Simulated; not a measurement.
Here is the system:

FePt:
```
FePt
1.0
    2.73016     0.00000     0.00000
    0.00000     2.73016     0.00000
    0.00000     0.00000     3.72988
Fe Pt
1 1
Direct
  0.50000   0.50000   0.50000
  0.00000   0.00000   0.00000
```
Starting moments (μB, in the order of the atoms Fe Pt): 3.3 0.4.

This is the r²SCAN-relaxed structure.

### Question
All from r²SCAN (plane waves, PAW), unless another level is named. Estimate the density of states at the Fermi level.

### Answer
0.63 states/eV per atom (mean over ±0.08 eV).

### Question
Predict the formation energy from the elements (no fitted shifts).

### Answer
-33 kJ/mol of atoms.

Space group P4/mmm (L1₀ or tetragonal B2). The r²SCAN relaxation kept the symmetry of its start. Magnetic state: ferromagnetic, chosen from 5 collinear starts compared on coarse meshes (ties went to the first, and starts can fall back to one state), not a proven ground state. Textbook magnetic order: ferromagnetic. Other orbital occupations within this spin state were not tried. For itinerant 3d metals, meta-GGAs of the SCAN family and hybrids are commonly reported to give too large moments. The references are the lowest solids computed at this level, not always the standard phases. Scalar-relativistic: spin–orbit coupling is off unless named, which matters more the heavier the elements.

Potentials: the later of the program's two PAW sets.
